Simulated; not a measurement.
Input:

TiPbO3:
```
CELL_PARAMETERS angstrom
      3.85512     0.00000     0.00000
      0.00000     3.85512     0.00000
      0.00000     0.00000     4.05384
ATOMIC_POSITIONS crystal
  Ti 0.50000 0.50000 0.57244
  Pb 0.00000 0.00000 0.10628
  O  0.00000 0.50000 0.50015
  O  0.50000 0.00000 0.50015
  O  0.50000 0.50000 0.01119
```

This is the LDA-relaxed structure. Tensor components refer to the Cartesian frame of this cell.

Q: All from LDA (plane waves, PAW), unless another level is named. Give the vibrational entropy at 300 K.

A: 24.7 J/(K·mol of atoms).

Q: Give the highest zone-centre frequency (without LO–TO term).

A: 627 cm⁻¹.

Q: Next, the Young's modulus?

A: 158 GPa.

Q: And the piezoelectric stress constants (proper, relaxed ions, C/m²)?

A: e15 = e24 = 6.42, e31 = e32 = 1.87, e33 = 5.17.

Space group P4mm. Symmetry was held in the LDA relaxation; phonons on a q-mesh show no instability. No spin polarisation was allowed. Spin–orbit coupling is left out wherever it is not named.

Potentials: the earlier of the program's two PAW sets. The files were generated under PBE; for other functionals the program regenerates the frozen cores, and for LDA and PBEsol the local potential too.
